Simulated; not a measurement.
AgPt$_{2}$:
```xyz
3
Lattice="4.5868 0.0000 0.0000 -2.2934 3.9723 0.0000 0.0000 0.0000 26.0000" Properties=species:S:1:pos:R:3 pbc="T T F"
Ag     0.0000     0.0000    13.0000
Pt     0.0000     2.6482    13.0000
Pt     2.2934     1.3241    13.0000
```
The layer is periodic in x and y and isolated along z.

Relaxed with PBE.

### Question
All from DFT-PBE with PAW potentials, unless another level is named. Give the electronic character.

### Answer
metallic.

### Question
What about the gap with spin–orbit coupling?

### Answer
none.

### Question
Give the work function.

### Answer
6.25 eV.

Space group P6/mmm. The layer was typed in or built on a layer type; whether it exists free-standing was not checked. It is flat by the symmetry kept. The cell was relaxed with PBE under the symmetry of its start; its stability against distortions is not shown here. The run is not spin-polarised. Spin–orbit coupling is left out wherever it is not named.

Potentials: the later of the program's two PAW sets.
